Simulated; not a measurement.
Input:

Input:
```yaml
crystal:
  lattice:
    - [3.4062362691, 0.0, 0.0]
    - [-1.7031181346, 2.9498871404, 0.0]
    - [0.0, 0.0, 7.7186288498]
  atoms:
    - { symbol: Be, position: [0.5, 0.0, 0.0] }
    - { symbol: Be, position: [0.0, 0.5, 0.3333333333] }
    - { symbol: Be, position: [0.5, 0.5, 0.6666666667] }
    - { symbol: S, position: [0.5, 0.0, 0.5] }
    - { symbol: S, position: [0.0, 0.5, 0.8333333333] }
    - { symbol: S, position: [0.5, 0.5, 0.1666666667] }
kpoints:
  mp_grid: { grid: [9, 9, 4] }
basis: { xc_grid: 2 }
hamiltonian:
  xc: pbe
  dispersion: d3bj
  pseudopotentials: { kind: paw }
scf:
  occupations: { method: gaussian, width: 0.01 }
relax:
  f_tol: 0.01
  max_steps: 60
  cell: { stress_tol: 0.015 }
output: { eigenvalues: true }
```

Output (shortened):

```
Pseudopotential: Be, paw, valence charge 2
Pseudopotential: S, paw, valence charge 6
Functional definition: PBE
Crystal: 6 atoms, lattice volume = 77.557 Å³
Basis set: ecut = 420 eV, 1513 PW (Γ), exchange–correlation on 48×48×108 points (8 copies of the dense FFT grid, shifted against one another)
Bands: 18, of which v1, the nominal top of the filled ones, is band 12 counted from 1 (11 counted from 0)
Symmetry: 12 space group operations
Space group: P6422 (ITA 181), of the structure as read, at distance tolerance 4.3e-5 Å
k-points: 36 of 324 (time reversal used)
SCF iter   1: F=—  HF=-2990.910799 eV  |F-HF|=—  |Δ(HF+E_count)|=         —  Δρ=2.01e-3  dr2=2.00e-3  ethr=1.77e-3  ⟨swp⟩=7.0  Hψ=4053  notcnv=0
preconditioner: auto → none
SCF iter   2: F=—  HF=-2990.909766 eV  |F-HF|=—  |Δ(HF+E_count)|=   1.03e-3  Δρ=1.15e-3  dr2=6.56e-4  ethr=8.35e-6  ⟨swp⟩=2.4  Hψ=1463  notcnv=0  defer=60
SCF iter   3: F=—  HF=-2990.910136 eV  |F-HF|=—  |Δ(HF+E_count)|=   3.70e-4  Δρ=4.31e-4  dr2=1.80e-4  ethr=2.73e-6  ⟨swp⟩=2.0  Hψ=1168  notcnv=0  defer=60
SCF iter   4: F=—  HF=-2990.910076 eV  |F-HF|=—  |Δ(HF+E_count)|=   6.01e-5  Δρ=1.41e-4  dr2=1.73e-5  ethr=7.50e-7  ⟨swp⟩=2.6  Hψ=1027  notcnv=0  defer=60
SCF iter   5: F=—  HF=-2990.910154 eV  |F-HF|=—  |Δ(HF+E_count)|=   7.85e-5  Δρ=1.94e-5  dr2=2.86e-7  ethr=7.22e-8  ⟨swp⟩=2.3  Hψ=965  notcnv=0  defer=60
SCF iter   6: F=-2990.910154 eV  HF=-2990.910154 eV  |F-HF|=9.89e-10  |Δ(HF+E_count)|=   5.24e-8  Δρ=1.49e-6  dr2=1.64e-9  ethr=4.17e-10  ⟨swp⟩=7.7  Hψ=3123  notcnv=0
SCF 1 converged in 6 iterations: F = -2990.910154 eV  dr2 = 1.64e-9
relax step   1: F+E_penalty+E_count = -2990.91015426 eV  Δ(F+E_penalty+E_count) = +0.000e0 eV  max|allowed force component| = 2.159e-17 eV/Å  Δτ_max = 0.0000 Å  P = +0.000 GPa  Ω = 77.557 Å³  (6 SCF iters, dr2 threshold 1.00e-7 eV, accepted)
Crystal: 6 atoms, lattice volume = 77.557 Å³
iter 1 solved again at ethr=8.35e-7 eV; its pass at ethr=3.10e-3 eV (dr2=2.00e-4 eV) is discarded
SCF iter   1: F=—  HF=-2990.910073 eV  |F-HF|=—  |Δ(HF+E_count)|=         —  Δρ=2.07e-6  dr2=1.64e-9  ethr=8.35e-7  ⟨swp⟩=2.9  Hψ=5681  notcnv=0
preconditioner: auto → none
SCF iter   2: F=—  HF=-2990.910154 eV  |F-HF|=—  |Δ(HF+E_count)|=   8.14e-5  Δρ=1.26e-6  dr2=1.29e-9  ethr=6.85e-12  ⟨swp⟩=3.4  Hψ=1521  notcnv=0
SCF iter   3: F=—  HF=-2990.910154 eV  |F-HF|=—  |Δ(HF+E_count)|=  3.39e-10  Δρ=6.53e-7  dr2=2.95e-10  ethr=5.38e-12  ⟨swp⟩=2.0  Hψ=965  notcnv=0
iter 4 did not close the SCF: its close was put off for the readings that it lacked (scf_convergence_deferred on its scf_iter line)
SCF iter   4: F=-2990.910154 eV  HF=-2990.910154 eV  |F-HF|=1.36e-12  |Δ(HF+E_count)|=  8.55e-11  Δρ=6.70e-8  dr2=2.11e-12  ethr=1.23e-12  ⟨swp⟩=2.6  Hψ=1063  notcnv=0
iter 5 did not close the SCF: its close was put off for the readings that it lacked (scf_convergence_deferred on its scf_iter line)
SCF iter   5: F=-2990.910154 eV  HF=-2990.910154 eV  |F-HF|=4.55e-13  |Δ(HF+E_count)|=  4.55e-13  Δρ=1.34e-8  dr2=6.58e-14  ethr=1.00e-12  ⟨swp⟩=1.0  Hψ=648  notcnv=0
iter 6 did not close the SCF: its close was put off for the readings that it lacked (scf_convergence_deferred on its scf_iter line)
SCF iter   6: F=-2990.910154 eV  HF=-2990.910154 eV  |F-HF|=4.55e-13  |Δ(HF+E_count)|=  1.36e-12  Δρ=3.53e-9  dr2=8.17e-15  ethr=1.00e-12  ⟨swp⟩=1.0  Hψ=648  notcnv=0
iter 7 did not close the SCF: its close was put off for the readings that it lacked (scf_convergence_deferred on its scf_iter line)
SCF iter   7: F=-2990.910154 eV  HF=-2990.910154 eV  |F-HF|=0.00e0  |Δ(HF+E_count)|=  9.09e-13  Δρ=7.85e-10  dr2=2.25e-16  ethr=1.00e-12  ⟨swp⟩=1.0  Hψ=648  notcnv=0
SCF iter   8: F=-2990.910154 eV  HF=-2990.910154 eV  |F-HF|=4.55e-13  |Δ(HF+E_count)|=    0.00e0  Δρ=3.38e-10  dr2=6.07e-17  ethr=1.00e-12  ⟨swp⟩=2.0  Hψ=1757  notcnv=0
SCF 2 converged in 8 iterations: F = -2990.910154 eV  dr2 = 6.07e-17
relax step   2: F+E_penalty+E_count = -2990.91015426 eV  Δ(F+E_penalty+E_count) = -5.011e-10 eV  max|allowed force component| = 5.204e-18 eV/Å  Δτ_max = 0.0000 Å  P = +0.001 GPa  Ω = 77.557 Å³  stress off target by 1.21e-3 GPa  SCF on the basis re-selected at …
basis re-selected at this cell: Δ(F+E_penalty+E_count) = -5.011e-10 eV, ΔP = +0.000 GPa vs the last step
the relaxation is at rest under the 12 symmetry operations that the run kept from its start: a minimum is not shown …
SCF converged after 8 iterations
Stability not checked: this state was not tested for a lower state beside it, because too few of the mixer's solves of this state at the end of the SCF gave a …
Free energy (F): -2990.910154 eV
Harris-Foulkes:  -2990.910154 eV  (|F-HF|=4.55e-13)
Internal energy: -2990.910154 eV  (E = F + TS)
E sigma→0 (E₀):  -2990.910154 eV
Fermi energy:    8.463378 eV
--- Per-component energies (eV) ---
  E_band       = 34.218813
  E_kinetic    = 385.778679
  E_local      = -280.208557  (includes V_loc(G=0)·N_el)
  E_nonlocal   = 98.518451
  E_hartree    = 88.300927
  E_xc         = -352.435203
  E_vxc        = -327.342736  (∫ρ·V_xc dr)
  E_paw        = -1979.644620  (= ΣΔE_a)
  E_vpaw       = -19.128882  (= ΣTr[D̂ρ^β])
  E_aug_tail   = 0.000004  (compensation charges beyond the density's cutoff)
  E_ewald      = -949.227065
  E_disp       = -1.992770  (pairwise vdW)
  E_smearing   =  0.000000  (= −TS)
  E_closure    =  0.000000  (closes the sum)
  Σ components = -2990.910154   (vs F -2990.910154, Δ=0.00e0)
  [band-id]    e_kinetic+e_local+e_nonlocal+2·e_hartree+e_vxc+e_vpaw+e_augmentation_tail = 34.218813   (vs E_band 34.218813, Δ=-8.71e-8)
--- Forces (eV/Å), atoms counted from 1 ---
  atom   1  Be     0.00000000     0.00000000     0.00000000
  atom   2  Be     0.00000000     0.00000000     0.00000000
  atom   3  Be     0.00000000     0.00000000     0.00000000
  atom   4  S      0.00000000     0.00000000     0.00000000
  atom   5  S      0.00000000     0.00000000     0.00000000
  atom   6  S      0.00000000     0.00000000     0.00000000
  max |Σ_I F_I| component: 9.25e-18 eV/Å
--- Stress (GPa, compression-positive) ---
        0.001206       0.000000       0.000000
        0.000000       0.001206       0.000000
        0.000000       0.000000      -0.000780
  P = ⅓ Tr σ = 0.0005 GPa (0.005 kbar)
--- Band table (eV; the first three rows and the last of 36) ---
  k-point 0: bands = ["-7.6330", "-6.0552", "-6.0552", "2.1488", "2.1488", "4.3536", "5.9255", "5.9255", "6.4447", "6.4447", "6.8070", "7.1151", "11.1899", "11.1899", "12.1796", "12.9887", "12.9887", "14.3217"]
  k-point 1: bands = ["-7.5226", "-6.6878", "-5.4548", "0.9680", "3.6756", "4.4657", "5.3045", "6.3947", "6.4960", "6.5357", "6.5648", "6.7629", "10.7907", "11.8044", "12.3792", "12.4460", "13.9007", "13.9189"]
  k-point 2: bands = ["-7.1987", "-7.1987", "-5.1839", "0.4970", "4.7931", "4.7931", "5.2568", "5.2568", "6.3807", "6.6553", "6.6553", "6.7433", "10.6551", "12.2963", "12.3853", "12.3853", "13.3781", "14.2211"]
  k-point 35: bands = ["-5.5472", "-4.8789", "-4.8789", "0.8769", "1.5815", "1.5815", "2.5633", "2.5633", "3.7527", "3.7527", "4.3925", "5.8191", "11.5580", "12.1175", "13.1187", "13.1187", "13.2727", "13.2727"]
--- Relaxed structure (1 steps of the walk, 1 accepted, 1 SCFs on fresh bases) ---
  F+E_penalty+E_count = -2990.91015426 eV   max|allowed force component| = 5.204e-18 eV/Å   (the final SCF, on the basis selected at the relaxed cell)
  cell:  # Å, volume = 77.5569 Å³
    - [3.4062362691389554, 2.886750519411047e-11, 0.0]
    - [-1.7031181345944777, 2.9498871403518296, 0.0]
    - [0.0, 0.0, 7.7186288498]
  atoms:
    - { symbol: Be, position: [0.5, 0.0, 0.0] }
    - { symbol: Be, position: [-5.551115123125783e-17, 0.49999999999999994, 0.33333333333333326] }
    - { symbol: Be, position: [0.49999999999999994, 0.5, 0.6666666666666665] }
    - { symbol: S, position: [0.5, 0.0, 0.49999999999999994] }
    - { symbol: S, position: [-5.551115123125783e-17, 0.49999999999999994, 0.8333333333333331] }
    - { symbol: S, position: [0.49999999999999994, 0.5, 0.16666666666666663] }
```

Cost: about 10 core-seconds (a rough figure) on shared cores.

Space group P6_422. The start of the workflow was typed in or built on a structure type; neither database checked (COD, Materials Project) lists it. COD files the formula under space group No. 216, so this cell is another polymorph or a model. Whether it is the stable phase at ambient conditions was not checked. The cell was relaxed with PBE+D3(BJ) under the symmetry of its start; whether a distortion lowers the energy is not shown.

Potentials: the later of the program's two PAW sets.

The program is a plane-wave DFT code.
